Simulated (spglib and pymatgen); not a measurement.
```yaml
crystal:
  lattice:
    - [5.03775, 0.00000, 0.00000]
    - [0.00000, 9.97217, 0.00000]
    - [0.00000, 0.00000, 5.20238]
  atoms:
    - { symbol: Hf, position: [0.75441, 0.11542, 0.46490] }
    - { symbol: Hf, position: [0.24559, 0.88458, 0.53510] }
    - { symbol: Hf, position: [0.74559, 0.88458, 0.96490] }
    - { symbol: Hf, position: [0.25441, 0.11542, 0.03510] }
    - { symbol: Hf, position: [0.25441, 0.38458, 0.53510] }
    - { symbol: Hf, position: [0.74559, 0.61542, 0.46490] }
    - { symbol: Hf, position: [0.24559, 0.61542, 0.03510] }
    - { symbol: Hf, position: [0.75441, 0.38458, 0.96490] }
    - { symbol: O, position: [0.99756, 0.47714, 0.26133] }
    - { symbol: O, position: [0.00244, 0.52286, 0.73867] }
    - { symbol: O, position: [0.50244, 0.52286, 0.76133] }
    - { symbol: O, position: [0.49756, 0.47714, 0.23867] }
    - { symbol: O, position: [0.49756, 0.02286, 0.73867] }
    - { symbol: O, position: [0.50244, 0.97714, 0.26133] }
    - { symbol: O, position: [0.00244, 0.97714, 0.23867] }
    - { symbol: O, position: [0.99756, 0.02286, 0.76133] }
    - { symbol: O, position: [0.62580, 0.28946, 0.62649] }
    - { symbol: O, position: [0.37420, 0.71054, 0.37351] }
    - { symbol: O, position: [0.87420, 0.71054, 0.12649] }
    - { symbol: O, position: [0.12580, 0.28946, 0.87351] }
    - { symbol: O, position: [0.12580, 0.21054, 0.37351] }
    - { symbol: O, position: [0.87420, 0.78946, 0.62649] }
    - { symbol: O, position: [0.37420, 0.78946, 0.87351] }
    - { symbol: O, position: [0.62580, 0.21054, 0.12649] }
```

Q: Give the reciprocal lattice vectors (with 2π) and the volume of the Brillouin zone.

A: rows in 1/Å:
```
1.2472  0.0000  0.0000
0.0000  0.6301  0.0000
0.0000  0.0000  1.2078
```

Zone volume 0.9491 Å⁻³.

Q: How many irreducible k-points remain of a Γ-centred 7×4×7 mesh, with time reversal?

A: 48 of 196.

Coordinates from mp-1858 of the Materials Project (computed, not measured). By spglib and pymatgen, symprec 0.01 Å.
